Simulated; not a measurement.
Relaxed CdI2 (CdI2 type):

```
CdI2
1.0
    4.24228     0.00000     0.00000
   -2.12114     3.67393     0.00000
    0.00000     0.00000     6.82527
Cd I
1 2
Direct
  0.00000   0.00000   0.00000
  0.33333   0.66667   0.25350
  0.66667   0.33333   0.74650
```

In this cell atom 2 (I, nearest neighbour Cd at 2.999 Å; its periodic images, 4.2 Å or more away, move with it) is moved by s along Cartesian [110], unit vector (0.707, 0.707, 0.000); all other atoms and the cell stay fixed.

Computed with PBE-D3(BJ) (plane waves to 420 eV, PAW, scalar-relativistic). k mesh 7×7×4 (Γ-centred), Fermi-Dirac smearing 0.05 eV. E stands for the smeared free energy. CdI2 was relaxed with its symmetry unable to fall. Spin-orbit coupling is left out, though I is heavy. The PAW data are the program's earlier set. The zero of ΔE is the undisplaced structure.

| s (Å) | ΔE (meV/cell) |
|---|---|
| -0.900 | 395 |
| -0.720 | 261 |
| -0.540 | 151 |
| -0.360 | 70 |
| -0.180 | 18 |
| 0.000 | 0 |
| 0.180 | 22 |
| 0.360 | withheld |
| 0.540 | 263 |
| 0.720 | 545 |
| 0.900 | 996 |

Q: Fit a polynomial form (powers 2, 3, 4) to the given rows and predict ΔE at s = 0.360.

A: Least squares on the 10 given rows: ΔE = (631.0)·s² + (403.7)·s³ + (281.1)·s⁴, in meV/cell with s in Å; root-mean-square residual 5.9 meV/cell. At 0.360 the fit gives 105 meV/cell; the calculation gives 101 meV/cell, so the interpolation is off by 4 (+4.0 %). The quadratic term alone would give 82 meV/cell.

(A displaced cell: forces are minus the slopes of the energy, force constants its curvatures, and phonons follow from these.)
